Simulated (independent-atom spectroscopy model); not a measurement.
# X-ray fluorescence of SrLaCuS₃

Material: SrLaCuS₃, density 4.739 g/cm³ (from a DFT-relaxed cell). Simulated primary fluorescence of a thick homogeneous sample (Sherman equation, xraylib cascade cross sections); no secondary enhancement or detector response. Only a fixed set of main lines is modelled (Kα, Kβ; from Sc Lℓ, Lη, Lα, Lβ1-4,6,15, Lγ1-3; from Gd Mα and Mβ, which are rough), and Siegbahn partners within 80 eV are merged at their weighted mean. Lines under 1 keV or 0.3 % are left out.

Input settings:

```yaml
task: "xrf"
elements: ["Sr", "La", "Cu", "S"]
counts: [1, 1, 1, 3]
density: 4.739   # g/cm^3
photon_energy: 22.163   # keV
incidence_angle: 45   # deg
take_off_angle: 45   # deg
```

Conditions: 22.163 keV photons, incidence 45°, take-off 45° from the surface.

```csv
energy (keV),assignment,relative intensity,depth (μm)
4.649,"La Lα1,2",1.0,3.8
5.042,La Lβ1,0.74,4.6
5.143,La Lβ3,0.31,4.9
8.041,"Cu Kα1,2",9.8,7.2
8.905,"Cu Kβ1,3",1.7,9.1
14.142,"Sr Kα1,2",100.0,19
15.832,"Sr Kβ1,3",19.3,23
16.085,Sr Kβ2,2.5,24
```

The depth is the 1/e sampling depth of each line in this geometry.

No peak is listed for S: its lines are not excited, lie outside the range or fall under the cut.
